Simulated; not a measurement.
Given:

Starting cell, hypothetical Ag (diamond):

```xyz
2
Lattice="0.0000 3.1089 3.1089 3.1089 0.0000 3.1089 3.1089 3.1089 0.0000" Properties=species:S:1:pos:R:3 pbc="T T T"
Ag     4.6634     4.6634     4.6634
Ag     3.1089     3.1089     3.1089
```

The atoms are displaced by Q × the pattern below (from a DFPT mode at Γ, largest move 1; Q in Å), at fixed cell. It is one choice among 3 degenerate patterns.

| atom | x | y | z |
|---|---|---|---|
| Ag1 | 0.000 | 0.000 | -1.000 |
| Ag2 | 0.000 | 0.000 | 1.000 |

These are PBE (plane waves to 420 eV, PAW, scalar-relativistic) values and carry that method's errors. k mesh 13×13×13 (Γ-centred), Fermi-Dirac smearing 0.05 eV. The energy includes the smearing's −TS. With partly filled bands, energies and forces of such displacements shift with the k mesh and the smearing. Ag was placed on the diamond prototype; in this space group it isn't among the measured cells at hand, so it is a hypothetical phase, unless it forms under other conditions; the measured ambient cells at hand have space group No. 225. Ag was relaxed with its symmetry unable to fall. ΔE is measured from the undisplaced structure.

The scan covers Q from -0.100 to 0.100 Å in 13 points.

Q: Which space group does the distorted structure have?

A: Imma (No. 74), lowered from Fd-3m.

Q: Is the energy the same for equal positive and negative displacements?

A: Even: the same for both signs.

Q: What is the energy change at Q = 0.100 Å?

A: 82 meV/cell.

Q: What harmonic wavenumber does the curvature at Q = 0 give?

A: 144 cm⁻¹.

(For displaced atoms, the force is minus the slope of the energy, and its curvature is a force constant, which sets phonon frequencies.)
